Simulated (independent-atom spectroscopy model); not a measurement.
**X-ray reflectivity of Ga₂O₃ / GaAs**

Calculated: specular X-ray reflectivity by Parratt recursion with Névot-Croce roughness and Henke factors; no beam divergence or background; θ is the grazing angle of incidence, not 2θ. Photon energy 8047.8 eV; layers from the top.

```
layer  density (g/cm³)  thickness (nm)  roughness of its top (nm)
Ga₂O₃             5.33            48.7                       0.47
 GaAs             5.32       substrate                       0.34
```

| θ (°) | log₁₀ R |
| --- | --- |
| 0.07 | 0.00 |
| 0.09 | -0.01 |
| 0.11 | -0.01 |
| 0.13 | -0.01 |
| 0.15 | -0.01 |
| 0.17 | -0.01 |
| 0.19 | -0.01 |
| 0.21 | -0.02 |
| 0.23 | -0.02 |
| 0.25 | -0.02 |
| 0.27 | -0.03 |
| 0.29 | -0.04 |
| 0.31 | -0.09 |
| 0.33 | -0.57 |
| 0.35 | -0.78 |
| 0.37 | -1.04 |
| 0.39 | -1.14 |
| 0.41 | -1.37 |
| 0.43 | -1.46 |
| 0.45 | -1.53 |
| 0.47 | -1.71 |
| 0.49 | -1.80 |
| 0.51 | -1.84 |
| 0.53 | -1.96 |
| 0.55 | -2.09 |
| 0.57 | -2.12 |
| 0.59 | -2.16 |
| 0.61 | -2.28 |
| 0.63 | -2.39 |
| 0.65 | -2.40 |
| 0.67 | -2.44 |
| 0.69 | -2.55 |
| 0.71 | -2.64 |
| 0.73 | -2.65 |
| 0.75 | -2.68 |
| 0.77 | -2.78 |
| 0.79 | -2.87 |
| 0.81 | -2.88 |
| 0.83 | -2.90 |
| 0.85 | -2.98 |
| 0.87 | -3.08 |
| 0.89 | -3.10 |
| 0.91 | -3.10 |
| 0.93 | -3.17 |
| 0.95 | -3.27 |
| 0.97 | -3.30 |
| 0.99 | -3.29 |
| 1.01 | -3.33 |
| 1.03 | -3.43 |
| 1.05 | -3.49 |
| 1.07 | -3.48 |
| 1.09 | -3.50 |
| 1.11 | -3.58 |
| 1.13 | -3.66 |
| 1.15 | -3.66 |
| 1.17 | -3.66 |
| 1.19 | -3.72 |
| 1.21 | -3.82 |
| 1.23 | -3.84 |
| 1.25 | -3.82 |

The reflectivity stays below one half from 0.33° on. Away from its ends the grid shows no minima deeper than 0.02 in log₁₀ R, and log₁₀ R is -3.8 at 1.25°.
